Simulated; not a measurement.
NaF (zinc blende, F-43m) at seven volumes, PBEsol (plane waves, PAW), scaled uniformly. One row is withheld.

```
V (Å³/atom)  P (GPa)  gap on the k-mesh (eV)
-----------  -------  ----------------------
15.005          3.99                    5.83
15.500          2.43                    5.72
15.994             ?                       ?
16.489          0.01                    5.53
16.984         -0.93                    5.44
17.478         -1.73                    5.36
17.973         -2.41                    5.28
```

Problem. Fit the shown pressures and predict the withheld one.

Solution. P = (3/2)B₀(x^(7/2) − x^(5/2))[1 + (3/4)(B′ − 4)(x − 1)] with x = (V₀/V)^(2/3). Least squares on the six rows gives V₀ = 16.494 Å³/atom, B₀ = 34.0 GPa, B′ = 4.52. At V = 15.994, x = 1.0207 and P = 1.12 GPa. The run itself gave 1.12 GPa.

Problem. Do the same for the gap.

Solution. A parabola in y = ln(V/V₀) gives E_g = 5.53 + (-3.0)y + (2)y² eV; at y = -0.0308 that is 5.62 eV. The run gave 5.63 eV.

The start of the workflow was typed in or built on a structure type; neither database checked (COD, Materials Project) lists it. It is not the phase usual at ambient conditions (space group No. 225). The PBEsol relaxation kept the symmetry of its start; phonons on a q-mesh show no instability.

Potentials: the later of the program's two PAW sets.
